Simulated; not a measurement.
Trial structures of RbCaBr3

RbCaBr3 was placed in 5 structures, taken from a database of computed structures, borrowed from other compounds or built from prototypes, and relaxed with PBEsol and then r2SCAN+rVV10, symmetry kept. Energies are static, from a final single point; gaps are the least over its mesh and special points. Computed values for non-magnetic cells; some structures come from databases, others from prototypes and may be hypothetical.

| start | ends in | volume (Å³/atom) | energy, r2SCAN+rVV10 (meV/atom) | gap, r2SCAN+rVV10 (eV) | shaken (PBEsol) |
| --- | --- | --- | --- | --- | --- |
| BiSbTe3 type (No. 160) | R3m | 34.89 | 183 | 3.30 | falls 129 meV |
| cubic perovskite | Pm-3m | 35.67 | 0 | 4.76 | falls 30 meV |
| database cell Pm-3m (5 atoms) | Pm-3m | 35.67 | 0 | 4.76 | returns (10 atoms) |
| NaNbO3 type (No. 148) | R-3 | 37.33 | 5 | 5.24 | not tested |
| CoNiO3 type (No. 2) | R-3 | 37.35 | 5 | 5.23 | not tested |

Energies count from the lowest cell; the last column tells what a randomly displaced small cell does when relaxed without symmetry, which tests only the distortions that fit it.

The two lowest cells, from database cell Pm-3m (5 atoms) and CoNiO3 type (No. 2), differ by 5 meV an atom, too little for a functional to decide. PBEsol's relaxations put the cell from CoNiO3 type (No. 2) lowest instead. With PBEsol alone and the shaken cells counted, the lowest of the cells computed is the shaken one from cubic perovskite (Pnma), about 19 meV an atom below the lowest symmetric cell, that from CoNiO3 type (No. 2). Other structures, not tried here, could lie lower.

The start from cubic perovskite relaxes into the same structure as database cell Pm-3m (5 atoms). The start from NaNbO3 type (No. 148) relaxes into the same structure as CoNiO3 type (No. 2). The falls are PBEsol's, in meV an atom on the shaken cell's own mesh; a cell that falls isn't a minimum, and its place in the table may change once it distorts.

The cells in order of energy (the first three):
- database cell Pm-3m (5 atoms): Pm-3m, 35.67 Å³ an atom. Around Rb lie 12 Br at 3.98 Å; around Ca lie 6 Br at 2.81 Å; around Br lie 2 Ca at 2.81 Å and 4 Rb at 3.98 Å.
- CoNiO3 type (No. 2): R-3, 37.35 Å³ an atom. Rb is surrounded by 6 Br at 3.33–3.47 Å; Ca is surrounded by 6 Br at 2.89–2.92 Å; Br is surrounded by 2 Ca at 2.89–2.92 Å and 2 Rb at 3.33–3.47 Å.
- BiSbTe3 type (No. 160): R3m, 34.89 Å³ an atom. Around Ca lie 6 Br at 2.85–3.14 Å; around Rb lie 6 Br at 3.19–3.63 Å; around Br lie 3 Ca at 3.14 Å and 3 Rb at 3.63 Å; around Br lie 3 Rb at 3.19 Å; around Br lie 3 Ca at 2.85 Å.

The lowest symmetric cell:
```
CELL_PARAMETERS angstrom
5.62873 0.00000 0.00000
0.00000 5.62873 0.00000
0.00000 0.00000 5.62873
ATOMIC_POSITIONS crystal
Rb 0.50000 0.50000 0.50000
Ca 0.00000 0.00000 0.00000
Br 0.50000 0.00000 0.00000
Br 0.00000 0.50000 0.00000
Br 0.00000 0.00000 0.50000
```

The runs are scalar-relativistic, without spin-orbit coupling.

Wall time of the runs: r2SCAN+rVV10 single point (5 runs, 5 to 10 atoms), 9.4 s to 1.7 min each on 2 to 4 threads; PBEsol relaxation (8 runs, 5 to 20 atoms), 5.1 s to 3.3 min each on 2 to 4 threads, plus one NVIDIA H100 GPU for one of the runs; r2SCAN+rVV10 relaxation (5 runs, 5 to 10 atoms), 24 s to 3.9 min each on 2 to 4 threads. They ran on 2 to 4 threads of various AMD EPYC, Arm Neoverse and Intel Xeon processors, plus one NVIDIA H100 GPU for one of the runs. Launch command of the longest: `dft run input.yaml --threads 4 --pin off --max-ram 4608MiB --backend cpu --events-out ev --progress --plain --runs-dir out`. This isn't a like-for-like benchmark. The hosts were shared, so the times are rough. The program was a development build.
